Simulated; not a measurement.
Al₂BiSb, ordered on the zincblende lattice (P-4m2) with 4 atoms a cell: a one-shot G0W0 calculation (G0W0@PBE with 200 empty bands, a screening cutoff of 80 eV and a 4×4×2 mesh). Cell and atoms come from a relaxation with r2SCAN.

```yaml
crystal:
  lattice:
    - [4.4350566655, 0.0, 0.0]
    - [0.0, 4.4350566655, 0.0]
    - [0.0, 0.0, 6.2613654796]
  atoms:
    - { symbol: Sb, position: [0.0, 0.0, 0.0] }
    - { symbol: Al, position: [0.0, 0.5, 0.7565880019] }
    - { symbol: Bi, position: [0.5, 0.5, 0.5] }
    - { symbol: Al, position: [0.5, 0.0, 0.2434119981] }
kpoints:
  mp_grid: { grid: [4, 4, 2] }
hamiltonian:
  xc: pbe
scf:
  occupations: { method: fixed }
gw:
  n_empty_bands: 200
  ecut_chi: 80
  qp_bands: [v2, c2]
  qp_kpoints: band_edges
  screening: { model: contour_deformation }
```

Some lines of the output have been replaced by numbered gaps.
```
Pseudopotential: Sb, paw, valence charge 15, recommended cutoff 420 eV (normal)
Pseudopotential: Al, paw, valence charge 3, recommended cutoff 420 eV (normal)
Pseudopotential: Bi, paw, valence charge 15, recommended cutoff 420 eV (normal)
Functional definition: PBE
Crystal: 4 atoms, lattice volume = 123.159 Å³
Basis set: ecut = 420 eV, 2429 PW (Γ)
Bands: 22, of which v1, the nominal top of the filled ones, is band 18 counted from 1 (17 counted from 0)
Symmetry: 8 space group operations
Space group: P-4m2 (ITA 115)
k-points: 12 of 32
SCF 1 converged in 7 iterations: F = -19956.108137 eV  dr2 = 6.89e-8
Free energy (F): -19956.108137 eV
Fermi energy:    6.288454 eV
--- Band table (eV; the first three rows and the last of 12) ---
  k-point 0: bands = […, 0.8017, 4.0730, 4.0730, 6.2680, 6.2885, 6.2885, 6.7970, 7.4022, 7.6348, 9.2672]
  k-point 1: bands = […, 2.6014, 3.0346, 4.6788, 4.6788, 5.0967, 5.0967, 7.7470, 8.0209, 9.0084, 9.1338]
  k-point 2: bands = […, 0.9820, 3.0607, 3.6546, 4.4048, 5.1590, 6.0843, 7.8319, 8.3029, 9.6128, 9.6222]
  k-point 11: bands = […, 1.0023, 1.0023, 3.3044, 3.3044, 3.5624, 3.6461, 10.1464, 10.2879, 10.2889, 10.4992]
--- G₀W₀: contour deformation, 7 samples at zero and on the imaginary axis and 1 off it, 32 q-points, 200 empty bands' worth ---
    ik  band        ε_KS         Σx   Σc(E_QP)       V_xc       Z   E_QP_lin       E_QP  E_QP is
     0    17      6.2885   -14.5324     1.0878   -13.1381  0.7432     5.9780     5.9821  root
     0    18      6.2885   -14.5324     1.0878   -13.1381  0.7432     5.9780     5.9821  root
     0    19      6.7970   -10.2210    -3.4540   -13.9554  0.7477     7.0806     7.0774  root
     0    20      7.4022    -5.4157    -3.6612    -8.9782  0.7507     7.3038     7.3034  root
     1    17      5.0967   -13.9119     1.4813   -12.0581  0.7285  [1]
     1    18      5.0967   -13.9119     1.4813   -12.0581  0.7285  [2]
     1    19      7.7470    -6.2527    -3.6522    -9.8894  0.7441     7.7315     7.7315  root
     1    20      8.0209    -6.0456    -3.6991    -9.6976  0.7441     7.9739     7.9738  root
     2    17      5.1590   -13.6029     1.2607   -11.9977  0.7314     4.8087     4.8144  root
     2    18      6.0843   -14.5299     1.1670   -13.0461  0.7406     5.7630     5.7675  root
     2    19      7.8319    -5.9168    -3.7142    -9.5835  0.7468     7.7845     7.7843  root
     2    20      8.3029    -8.7723    -3.7614   -12.7169  0.7367     8.4875     8.4862  root
     5    17      5.3927   -14.2453     1.3082   -12.5948  0.7344     5.0449     5.0503  root
     5    18      5.5953   -14.3128     1.3292   -12.6370  0.7357     5.2431     5.2488  root
     5    19      6.9797    -8.1750    -3.3554   -11.6180  0.7476     7.0677     7.0674  root
     5    20      7.3288    -7.9034    -3.5902   -11.5932  0.7461  [3]
     7    17      5.2512   -14.1197     1.3351   -12.4357  0.7324  [4]
     7    18      5.3502   -14.1220     1.3056   -12.4707  0.7325  [5]
     7    19      8.4093    -7.1985    -3.8379   -11.1216  0.7388  [6]
     7    20      8.6708    -6.7928    -3.9180   -10.7658  0.7392     8.7260     8.7258  root
    10    17      4.1149   -13.9478     1.8593   -11.6843  0.7130  [7]
    10    18      4.2252   -13.9257     1.7900   -11.7323  0.7171     3.8127     3.8219  root
    10    19      7.1569    -5.5380    -3.5030    -8.9297  0.7517  [8]
    10    20      7.6410    -5.3314    -3.6493    -8.8566  0.7522     7.5175     7.5169  root
```

The points are ik 0 = (0, 0, 0) (Γ), ik 1 = (0, 0, -1/2), ik 2 = (0, 1/4, 0), ik 5 = (0, -1/2, -1/2), ik 7 = (1/4, 1/4, -1/2), ik 10 = (-1/2, -1/2, 0); band 18 is the last filled one.

Task: What stood in the gaps? They hold quasiparticle rows.

Result:
```
[1]
     1    17      5.0967   -13.9119     1.4813   -12.0581  0.7285     4.7170     4.7243  root
[2]
     1    18      5.0967   -13.9119     1.4813   -12.0581  0.7285     4.7170     4.7243  root
[3]
     5    20      7.3288    -7.9034    -3.5902   -11.5932  0.7461     7.4287     7.4284  root
[4]
     7    17      5.2512   -14.1197     1.3351   -12.4357  0.7324     4.8965     4.9023  root
[5]
     7    18      5.3502   -14.1220     1.3056   -12.4707  0.7325     4.9989     5.0046  root
[6]
     7    19      8.4093    -7.1985    -3.8379   -11.1216  0.7388     8.4947     8.4944  root
[7]
    10    17      4.1149   -13.9478     1.8593   -11.6843  0.7130     3.7014     3.7107  root
[8]
    10    19      7.1569    -5.5380    -3.5030    -8.9297  0.7517     7.0461     7.0457  root
```
The trailing digits, and the zero of the energies, depend on the potentials and thresholds.

G0W0 moves the gap on the mesh from 0.51 eV (PBE) to 1.06 eV (Γ to k = (-1/2, -1/2, 0)). Renormalisation factors Z lie between 0.71 and 0.75. No extrapolation in bands, cutoff or mesh was made for G0W0.

Run as `dft run input.yaml --threads 2 --pin off --max-ram 3686MiB --backend cpu --events-out ev --progress --plain --runs-dir out`.

Task: It ran on 2 threads of Arm Neoverse V1, on a shared host. About how long did it take, and what peak of host memory did it reach?

Result: About 60 s, with a peak of 0.71 GiB.

Note: simulated data, non-magnetic, for a generated structure that need not be the stable one.

Spin-orbit coupling is left out; in compounds of Pb, Bi, Tl or Hg it can lower a gap by up to about 1 eV, split its edges or invert the bands.

For so narrow a gap this mesh doesn't settle the screening, and the bands and cutoff are finite.
